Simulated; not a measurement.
TaS$_{2}$:
Space group P-3m1 (No. 164); a = b = 3.327 Å, c = 5.783 Å, α = β = 90.00°, γ = 120.00°

| atom | site | symmetry | x | y | z |
|---|---|---|---|---|---|
| Ta | 1a | -3m. | 0.0000 | 0.0000 | 0.0000 |
| S | 2d | 3m. | 0.3333 | 0.6667 | 0.2673 |

Relaxed at zero pressure with DFT-PBE+D3(BJ) with PAW potentials.

Q: The volume is lowered by 6 % and shape and atoms relax at that volume. What pressure results, and how do the axes share the change?

A: 3.7 GPa; a -1.3 %, b -1.3 %, c -3.6 %; the energy rises by 12 meV/atom.

Q: Give the new structure.

A: 
Space group P-3m1 (No. 164); a = 3.285 Å, b = 3.285 Å, c = 5.575 Å, α = 90.00°, β = 90.00°, γ = 120.00°

```tsv
atom	site	symmetry	x	y	z
Ta	1a	-3m.	0.0000	0.0000	0.0000
S	2d	3m.	0.3333	0.6667	0.2787
```

The phase is kept; no other phase was compared at this pressure.

This is a known high-temperature phase of the composition, computed here at zero pressure and temperature. Symmetry was held in the PBE+D3(BJ) relaxation; whether a distortion lowers the energy is not shown. The run is not spin-polarised. Spin–orbit coupling is left out wherever it is not named.

Potentials: the later of the program's two PAW sets.
